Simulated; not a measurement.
Formation energy of ThSc3

The computed numbers are results of PBEsol, scalar-relativistic (no spin polarisation) in a plane-wave PAW code at 420 eV, Γ-centred 10×10×10 mesh, 0.05 eV Gaussian smearing; PAW files: the program's generated set soft_2.

The chain of runs began from a structure of the Materials Project database, expanded in volume; all values here are this work's own. Such entries can be computed or ordered models and not known phases.

The structure is tetragonal, space group I4/mmm (No. 139). Conventional cell: a = 4.735 Å, b = 4.735 Å, c = 9.056 Å, α = 90.00°, β = 90.00°, γ = 90.00°. Around Sc (site symmetry -4m2) lie 4 Th at 3.28 Å and 8 Sc at 3.28 to 3.35 Å. Around Sc (site symmetry 4/mmm) lie 8 Sc at 3.28 Å and 4 Th at 3.35 Å. Around Th (site symmetry 4/mmm) lie 12 Sc at 3.28 to 3.35 Å. (Neighbours are counted to 15 % beyond the shortest distance.)

The elements were computed in their standard states with the same datasets, cutoff and functional (metals past bismuth relaxed, though not below 94.5 % of their measured volumes, the rest of the way estimated from pressure and bulk modulus). Total energies depend on the potentials used, so only differences within one code and one set of settings carry meaning.

Energy of the relaxed cell (4 atoms, smearing extrapolated to zero): -19390.078 eV. Elements, in eV/atom: Sc -2111.370, Th -13056.138.

What is the formation energy?

[-19390.078 − (3 × -2111.370 + 1 × -13056.138)] / 4 = 0.04 eV/atom, or 4 kJ per mole of atoms.

The value is for 0 K, without zero-point energy. A positive value means that this structure is unstable even against the elements at this level.

With 45 valence electrons in the calculation's cell and no magnetic order, the bands, two electrons each, can't all be full or empty: band theory demands a metal. (Only strong correlation, outside this picture, could make a Mott insulator of it.)

These numbers lack spin–orbit coupling.

The PBEsol single point behind this (4 atoms in its input) needed 26 s of wall time on 4 threads (processor not recorded). Command: `dft run input.yaml --threads 4 --pin off --max-ram 4096MiB --backend cpu --events-out ev --progress --plain --runs-dir out`. The program was a development build.
